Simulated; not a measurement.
Monolayer Ti₃Cl₂N₂ (M3X2T2 MXene-type, P-3m1 in the vacuum cell, 7 atoms) under equal strain ε along x and y, atoms relaxed, DFT-PBE with PAW potentials. Strained cells keep size and symmetry, so buckling is not allowed; words on stability below refer to the unstrained layer.

```csv
ε (%),tension xx (N/m)
-4,-9.08
-2,-3.10
0,0.00
2,6.17
4,?
```

Problem. Fit a parabola to the shown tensions by least squares, predict the withheld one and judge the fit.

Solution. A parabola gives σ = 0.89 + 246.6ε + (119)ε² N/m. The fit is poor: at zero strain it gives 0.89 N/m where the run gave 0.00, and the shown tensions rise much less from -2 to 0 % than in the steps on either side. Its linear coefficient is therefore only a rough guide to C11 + C12. At ε = 0.04 the parabola gives 10.94 N/m. The run itself gave 11.74 N/m.

The layer was typed in or built on a layer type; whether it exists free-standing was not checked. The PBE relaxation kept the symmetry of its start; whether a distortion lowers the energy is not shown. The run is not spin-polarised.

Potentials: the later of the program's two PAW sets.
